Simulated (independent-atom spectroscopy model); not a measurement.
YbH₃: X-ray fluorescence

Material: YbH₃, density 8.27 g/cm³ (from a DFT-relaxed cell). Simulated primary fluorescence of a thick homogeneous sample (Sherman equation, xraylib cascade cross sections); no secondary enhancement or detector response. Only a fixed set of main lines is modelled (Kα, Kβ; from Sc Lℓ, Lη, Lα, Lβ1-4,6,15, Lγ1-3; from Gd Mα and Mβ, which are rough), and Siegbahn partners within 80 eV are merged at their weighted mean. Lines under 1 keV or 0.3 % are left out.

Conditions: 17.479 keV photons, incidence 45°, take-off 45° from the surface.

```tsv
energy (keV)	assignment	relative intensity	depth (μm)
1.522	Yb Mα1,2	3.1	0.63
1.570	Yb Mβ	0.32	0.24
6.545	Yb Lℓ	3.5	2.7
7.411	Yb Lα1,2	100.0	3.4
7.580	Yb Lη	1.7	3.5
8.313	Yb Lβ4	13.5	4.1
8.402	Yb Lβ1	74.4	4.2
8.456	Yb Lβ6	1.3	4.2
8.537	Yb Lβ3	18.7	4.3
8.757	Yb Lβ2,15	22.3	4.5
9.780	Yb Lγ1	9.0	2.9
10.121	Yb Lγ2,3	4.5	2.4
```

The depth is the 1/e sampling depth of each line in this geometry.

No peak is listed for H: its lines are not excited, lie outside the range or fall under the cut.
